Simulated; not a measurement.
**fluorite-structured ThTe₂**

The computed numbers are results of PBE, scalar-relativistic (no spin polarisation) in a plane-wave PAW code at 420 eV, Γ-centred 8×8×8 mesh, 0.05 eV Gaussian smearing; PAW files: the program's generated set soft_2.

```
CELL_PARAMETERS angstrom
0.00000 3.77175 3.77175
3.77175 0.00000 3.77175
3.77175 3.77175 0.00000
ATOMIC_POSITIONS crystal
Th 0.00000 0.00000 0.00000
Te 0.25000 0.25000 0.25000
Te 0.75000 0.75000 0.75000
```

The cell came from substitution into a structure type; whether the compound takes it is for experiment to say.

```yaml
Space_group: Fm-3m (No. 225)
Volume: 35.77 Å³/atom
Band_gap: 0.86 eV
Smallest_direct_gap: 0.86 eV
Bader_charges: Th 1.92; Te -0.96 e
f_electrons_orthogonalised_atomic_orbitals: Th 0.70
Formation_energy_from_the_elements_0_K_uncorrected: -1.14 eV/atom
Bulk_modulus_Birch–Murnaghan: 56 GPa
Pressure_derivative_B0′: 4.2
Shear_modulus_Hill: 12.1 GPa
Young's_modulus: 34 GPa
Poisson's_ratio: 0.40
Elastically_stable: yes
```

Formal charges Th⁴⁺, Te²⁻ balance and leave closed shells on every ion, so a band insulator is expected, and the gap is 0.86 eV.

Shannon's ionic radii give a check on the bond lengths: Th⁴⁺ with 8 neighbours 1.05 Å + Te²⁻ 2.21 Å (six-fold value) = 3.26 Å against a computed mean of 3.27 Å. Sums and bonds agree within 3 %, so ion sizes set the bond lengths.

Semilocal functionals underestimate band gaps, commonly by a third or more. No spin–orbit coupling, a notable omission for heavy elements.

Wall time of the runs with 3 atoms in the input, where recorded: PBE single point (8 runs), 3.5 to 23 s each; PBE elastic-constant run, 67 s. They ran on 2 threads (processor not recorded). Launch command: `dft run input.yaml --threads 2 --pin off --max-ram 3072MiB --backend cpu --events-out ev --progress --plain --runs-dir out`. This isn't a like-for-like benchmark. The program was a development build.
